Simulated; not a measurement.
### Question
BaSi in space group Cmcm (No. 63; Ba on 4c, Si on 4c) is relaxed with r²SCAN (plane waves, PAW). What lattice parameters of the conventional cell result?

### Answer
a = 5.070 Å, b = 12.017 Å, c = 4.150 Å.

### Question
Give the free coordinates with the occupied sites.

### Answer
In one choice of origin and axes:

| atom | site | symmetry | x | y | z |
|---|---|---|---|---|---|
| Ba | 4c | m2m | 0.0000 | 0.1390 | 0.7500 |
| Si | 4c | m2m | 0.0000 | 0.5576 | 0.2500 |

### Question
Is it a metal or does it have a gap at this level?

### Answer
No gap at this level.

The first step of the workflow began from a Materials Project structure, measured or hypothetical; the Crystallography Open Database files this formula in space group No. 63, but the cells were not matched. Its standing as an ambient phase is unchecked. Symmetry was held in the r²SCAN relaxation; whether a distortion lowers the energy is not shown. Scalar-relativistic: spin–orbit coupling is off unless named, which matters more the heavier the elements.

Potentials: the later of the program's two PAW sets.
